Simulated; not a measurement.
YbSi2: computed property card

YbSi2:
```yaml
crystal:
  lattice:
    - [4.00166, 0.00000, 0.00000]
    - [-2.00083, 3.46554, 0.00000]
    - [0.00000, 0.00000, 3.81328]
  atoms:
    - { symbol: Yb, position: [0.00000, 0.00000, 0.00000] }
    - { symbol: Si, position: [0.66667, 0.33333, 0.50000] }
    - { symbol: Si, position: [0.33333, 0.66667, 0.50000] }
```

Space group P6/mmm (No. 191); conventional cell a = b = 4.0017 Å, c = 3.8133 Å, α = β = 90.00°, γ = 120.00°.

Method: plane-wave PAW PBEsol. Geometry: relaxed at this level of theory. Other levels are named where they apply.

Cell and energy:

```yaml
volume_per_atom: 17.63 Å³
density: 7.20 g/cm³
Formation energy from the elements (no fitted shifts): -0.57 eV/atom
```

Electronic structure:

```yaml
electronic_character: metallic (no gap)
Density of states at the Fermi level: 0.29 states/eV per atom (mean over ±0.08 eV)
Gap with spin–orbit coupling: none (metallic)
```

Mechanics:

```yaml
Bulk modulus (Birch–Murnaghan fit): 77.7 GPa
Pressure derivative B′: 4.8
Elastic constants (relaxed ions, GPa): C11 = 158, C12 = 110, C13 = 34.0, C33 = 111, C44 = 69.8
mechanical_stability: stable (all eigenvalues of C positive)
hill_bulk_and_shear_moduli: 82.3 and 43.5 GPa
Young's modulus: 111 GPa
Poisson's ratio: 0.28
debye_temperature_from_the_elastic_constants: 313 K
```

Phonons:

```yaml
highest_zone_centre_frequency: 454 cm⁻¹
zone_centre_stability: no imaginary mode at Γ
```

The workflow started from a Materials Project entry (that database holds measured and hypothetical structures alike); the Crystallography Open Database files this formula in space group No. 191, but the cells were not matched. Whether it is the stable phase at ambient conditions was not checked. The PBEsol relaxation kept the symmetry of its start. No spin polarisation was allowed. The 4f shell is in the valence. No Hubbard U is applied. As this level gives no gap, shear constants depend on the k-mesh and smearing (Fermi–Dirac, 0.1 eV here). As this level gives no gap, phonon frequencies hold no LO–TO term and depend on the k-mesh and smearing (Fermi–Dirac, 0.1 eV here). The references are the lowest solids computed at this level, not always the standard phases. Scalar-relativistic: spin–orbit coupling is off unless named, which matters more the heavier the elements.

Potentials: the later of the program's two PAW sets.
